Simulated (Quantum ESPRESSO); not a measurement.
```
CELL_PARAMETERS angstrom
      3.62650     0.00000     0.00000
     -1.81325     3.14064     0.00000
      0.00000     0.00000    12.19536
ATOMIC_POSITIONS crystal
  Y  0.00000 0.00000 0.50000
  Y  0.00000 0.00000 0.00000
  Sc 0.66667 0.33333 0.75000
  Sc 0.33333 0.66667 0.25000
  O  0.66667 0.33333 0.58127
  O  0.33333 0.66667 0.41873
  O  0.33333 0.66667 0.08127
  O  0.66667 0.33333 0.91873
  O  0.00000 0.00000 0.75000
  O  0.00000 0.00000 0.25000
```
The cell was made here from a computed Materials Project entry: strained by -2 % along the unique axis and by +1 % across it, atoms relaxed (PBE without dispersion, pw.x of a modified build of Quantum ESPRESSO, symmetry kept). The parent is YScO3 in P6₃/mmc; whether this form has been observed was not checked. Stability against distortions was not tested. The run has no spin polarisation.

A lattice sum over point charges, one formal value an element (Y +3, Sc +3, O -2), with no Sternheimer factor, costs far less than a self-consistent run. Taken along the main axis of each site's self-consistent tensor, it gives:

```tsv
site	V along that axis, point charges (a.u.)
Y (atoms 1, 2)	0.031
Sc (atoms 3, 4)	-0.037
O1 (atoms 5, 6, 7, 8)	0.040
O2 (atoms 9, 10)	-0.105
```

Question: How do the values of the PAW reconstruction of the field gradient on a scalar-relativistic PBE ground state (Quantum ESPRESSO, JTH datasets) compare?

Answer: 
| site | Vzz, PAW (a.u.) | PAW over point charges |
|---|---|---|
| Y | 1.234 | 40 |
| Sc | -0.720 | 20 |
| O1 | -0.095 | -2.4 |
| O2 | -0.254 | 2.4 |
Along that axis the sign differs on O1.  Cores are frozen. Against all-electron runs on small test molecules, this scheme's |Vzz| missed by −11 % on Sc, −2 to +6 % on O. Y had no test against all-electron runs.
